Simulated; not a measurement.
A starting guess for BeMo₂:

```yaml
crystal:
  lattice:
    - [0.00000, 3.79060, 3.79060]
    - [3.79060, 0.00000, 3.79060]
    - [3.79060, 3.79060, 0.00000]
  atoms:
    - { symbol: Mo, position: [0.62500, 0.62500, 0.62500] }
    - { symbol: Mo, position: [0.12500, 0.62500, 0.62500] }
    - { symbol: Mo, position: [0.62500, 0.12500, 0.62500] }
    - { symbol: Mo, position: [0.62500, 0.62500, 0.12500] }
    - { symbol: Be, position: [0.25000, 0.25000, 0.25000] }
    - { symbol: Be, position: [0.00000, 0.00000, 0.00000] }
```

**Question.** What pressure does DFT-r²SCAN with PAW potentials find here?

**Answer.** -19.0 GPa.

**Question.** Cell and atoms are relaxed under the start's symmetry. What changes?

**Answer.** The volume shrinks by 13.9 % and the energy changes by -169 meV/atom; space group Fd-3m. Structure at the end of this first relaxation, on a coarse k-mesh:
```yaml
crystal:
  lattice:
    - [0.00000, 3.60581, 3.60581]
    - [3.60581, 0.00000, 3.60581]
    - [3.60581, 3.60581, 0.00000]
  atoms:
    - { symbol: Mo, position: [0.62500, 0.62500, 0.62500] }
    - { symbol: Mo, position: [0.12500, 0.62500, 0.62500] }
    - { symbol: Mo, position: [0.62500, 0.12500, 0.62500] }
    - { symbol: Mo, position: [0.62500, 0.62500, 0.12500] }
    - { symbol: Be, position: [0.25000, 0.25000, 0.25000] }
    - { symbol: Be, position: [0.00000, 0.00000, 0.00000] }
```

The cell is a constructed one: a structure type filled with these elements; neither database checked (COD, Materials Project) lists it. Whether it is the stable phase at ambient conditions was not checked. Symmetry was held in the r²SCAN relaxation; its stability against distortions is not shown here. No spin polarisation was allowed.

Potentials: the earlier of the program's two PAW sets. The files were generated under PBE; for other functionals the program regenerates the frozen cores, and for LDA and PBEsol the local potential too.
